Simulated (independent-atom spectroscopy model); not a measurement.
# X-ray reflectivity of MoS₂ / SrTiO₃

Calculated: specular X-ray reflectivity by Parratt recursion with Névot-Croce roughness and Henke factors; no beam divergence or background; θ is the grazing angle of incidence, not 2θ. Photon energy 6930.3 eV; layers from the top.

```tsv
layer	density (g/cm³)	thickness (nm)	roughness of its top (nm)
MoS₂	4.76	13	0.82
SrTiO₃	5.12	substrate	0.66
```

(θ (°), log₁₀ R): (0.100, -0.02), (0.150, -0.03), (0.200, -0.04), (0.250, -0.06), (0.300, -0.09), (0.350, -0.22), (0.400, -0.98), (0.450, -1.30), (0.500, -1.54), (0.550, -1.80), (0.600, -2.06), (0.650, -2.30), (0.700, -2.49), (0.750, -2.62), (0.800, -2.74), (0.850, -2.87), (0.900, -3.03), (0.950, -3.21), (1.000, -3.40), (1.050, -3.54), (1.100, -3.65), (1.150, -3.73), (1.200, -3.83), (1.250, -3.95), (1.300, -4.11), (1.350, -4.29), (1.400, -4.45), (1.450, -4.57), (1.500, -4.65), (1.550, -4.72), (1.600, -4.82), (1.650, -4.96), (1.700, -5.13), (1.750, -5.32), (1.800, -5.48), (1.850, -5.58), (1.900, -5.64), (1.950, -5.72), (2.000, -5.83), (2.050, -5.99)

The reflectivity stays below one half from 0.4° on. Away from its ends the grid shows no minima deeper than 0.02 in log₁₀ R, and log₁₀ R is -6.0 at 2.05°.
